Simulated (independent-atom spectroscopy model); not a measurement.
Simulated: angle-resolved photoelectron peak ratio of a uniform film on a substrate, with effective attenuation lengths from TPP-2M inelastic mean free paths (nominal band gaps) corrected for elastic scattering by the single-scattering albedo, Dirac-Hartree-Slater cross sections, magic-angle geometry in the dipole approximation. Angles are from the surface normal. Film TiSi₂ (3.96 g/cm³) on Al₂O₃ (3.95 g/cm³), photon energy 1253.6 eV, peaks Ti 2p3/2 (film) and O 1s (substrate).

Attenuation lengths: 1.49 nm for the film peak in the film, 1.37 nm for the substrate peak in the film and 1.62 nm in the substrate.

Question: The model is R = R∞·[1 − exp(−d/(L_f cos θ))]/exp(−d/(L_s cos θ)), with L_f and L_s the lengths of the film and substrate peaks in the film, and R∞ = 0.5399 the ratio of the two bulk signals. How thick is the film?

```
emission angle (°)  film/substrate ratio
                 0                 0.917
                10                 0.941
                20                  1.02
                30                  1.17
                40                  1.46
                45                  1.69
                50                  2.05
                55                  2.60
```

Answer: d = 1.4 nm. At normal emission 1 − exp(−d/L_f) = 0.609 and exp(−d/L_s) = 0.359, which gives R ≈ 0.917.
